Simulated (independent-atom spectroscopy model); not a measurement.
X-ray reflectivity of MgO / SrTiO₃

Calculated: specular X-ray reflectivity by Parratt recursion with Névot-Croce roughness and Henke factors; no beam divergence or background; θ is the grazing angle of incidence, not 2θ. Photon energy 8047.8 eV; layers from the top.

```csv
layer,density (g/cm³),thickness (nm),roughness of its top (nm)
MgO,3.28,4.4,0.31
SrTiO₃,5.12,substrate,0.42
```

(θ (°), log₁₀ R): (0.100, -0.01), (0.150, -0.01), (0.200, -0.02), (0.250, -0.03), (0.300, -0.11), (0.350, -0.99), (0.400, -1.61), (0.450, -2.13), (0.500, -2.59), (0.550, -2.97), (0.600, -3.15), (0.650, -3.16), (0.700, -3.12), (0.750, -3.10), (0.800, -3.09), (0.850, -3.11), (0.900, -3.15), (0.950, -3.21), (1.000, -3.28), (1.050, -3.37), (1.100, -3.47), (1.150, -3.59), (1.200, -3.72), (1.250, -3.87), (1.300, -4.04), (1.350, -4.22), (1.400, -4.42), (1.450, -4.61), (1.500, -4.77), (1.550, -4.86), (1.600, -4.88), (1.650, -4.86), (1.700, -4.81), (1.750, -4.77), (1.800, -4.75), (1.850, -4.74), (1.900, -4.75), (1.950, -4.78), (2.000, -4.82), (2.050, -4.88)

The reflectivity stays below one half from 0.35° on. Away from its ends the grid shows 2 minima deeper than 0.02 in log₁₀ R, and log₁₀ R is -4.9 at 2.05°.
